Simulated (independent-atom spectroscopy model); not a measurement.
k-ratios are calculated against notional pure-element standards by Monte Carlo with 8000 tracks; absorption is included, secondary fluorescence is not, and H to Be give no line.

**Question.** At 20 keV and take-off angle 52.5° a compound of density 12.26 g/cm³ gives the k-ratios Yb Lα 0.426, Rh Lα 0.461. It holds only these elements. What is its simplest formula?

**Answer.** The composition follows by iterating the matrix correction: YbRh₂, with mass fractions Yb 45.7 %, Rh 54.3 %. The matrix corrections, mass fraction over k-ratio, are Yb 1.07, Rh 1.18; the escaping fractions of the generated X-rays are Yb 0.95, Rh 0.67.

Run: 0.74 s of CPU time on 1 thread of Intel(R) Xeon(R) Processor @ 2.60GHz (shared host), peak memory 0.87 GiB. The time includes the standards where they had not yet been cached.
